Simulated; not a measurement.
The relaxed structure here is a generated cell of FeBiO3: the first start was made by placing the elements on the sites of a structure type, and the end was not matched to a known phase here, so it may be hypothetical. Known forms of FeBiO3 include space group No. 161.

The end point of a relaxation of FeBiO3. Space group R-3c (No. 167). Level of theory: PBEsol (plane waves to 420 eV, PAW, scalar-relativistic).

Space group R-3c, hexagonal axes (No. 167); a = 5.488 Å, b = 5.488 Å, c = 12.838 Å, α = 90.00°, β = 90.00°, γ = 120.00°

| atom | site | symmetry | x | y | z |
|---|---|---|---|---|---|
| Bi | 6a | 32 | 0.0000 | 0.0000 | 0.2500 |
| Fe | 6b | -3. | 0.0000 | 0.0000 | 0.0000 |
| O | 18e | .2 | 0.4298 | 0.4298 | 0.2500 |
(The calculation used a cell of 10 atoms; values per cell refer to that cell.)

### Question
Predict the magnetic moment from PBEsol.

### Answer
Net 0.62 μB/atom, ferromagnetic.

Spin state reached: ferromagnetic (net 0.62 μB/atom), from parallel starting moments; other spin orders were not run from this start. Real FeBiO3 is an antiferromagnetic insulator. No Hubbard U is applied. A magnetic insulating state can be missed without it. The program's look for a lower electronic state was skipped, cut short or left open in this run.

The run could not lose the symmetry of its start: the end is stationary, and may be a saddle point rather than a minimum.
